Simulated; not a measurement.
TiPd in space group Pmma (No. 51; Ti on 2e, Pd on 2f) at seven volumes, LDA (plane waves, PAW), shape and atoms relaxed at each. One row is withheld.

```
V (Å³/atom)  P (GPa)
-----------  -------
13.333         21.68
13.773         13.23
14.212          6.07
14.652          0.00
15.092         -5.12
15.531         -9.43
15.971             ?
```

**Question.** Fit the shown pressures and predict the withheld one.

**Answer.** P = (3/2)B₀(x^(7/2) − x^(5/2))[1 + (3/4)(B′ − 4)(x − 1)] with x = (V₀/V)^(2/3). Least squares on the six rows gives V₀ = 14.653 Å³/atom, B₀ = 185 GPa, B′ = 4.56. At V = 15.971, x = 0.9442 and P = -13.10 GPa. The run itself gave -13.04 GPa.

The first step of the workflow began from a Materials Project structure, measured or hypothetical; the Crystallography Open Database copy checked does not list it. COD files the formula under space group No. 221, the high-temperature B2 phase. This cell has the ordered B19 (AuCd-type) structure, that of TiPd's low-temperature martensite. Whether it is the stable phase at ambient conditions was not checked. The cell was relaxed with LDA under the symmetry of its start. At this level the phase is mechanically unstable. The run is not spin-polarised.

Potentials: the later of the program's two PAW sets.
